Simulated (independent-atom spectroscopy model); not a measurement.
# YNi: neutron scattering length density

Material: YNi, density 6.023 g/cm³ (from a cell in the Crystallography Open Database). Computed from tabulated neutron scattering lengths and cross sections; absorption goes as the wavelength, and magnetic scattering is left out.

Wavelength 1.798 Å.

```
Scattering length density                                : 4.44 × 10⁻⁶ Å⁻²
Critical q                                               : 0.0149 Å⁻¹
Absorption coefficient                                   : 0.142 cm⁻¹
Incoherent coefficient                                   : 0.131 cm⁻¹
N × coherent cross section (no crystal structure)        : 0.512 cm⁻¹
1/e length, absorption and incoherent                    : 36.6 mm
X-ray scattering length density at Cu Kα (rₑNΣf₁, Henke) : 44.1 × 10⁻⁶ Å⁻²
```
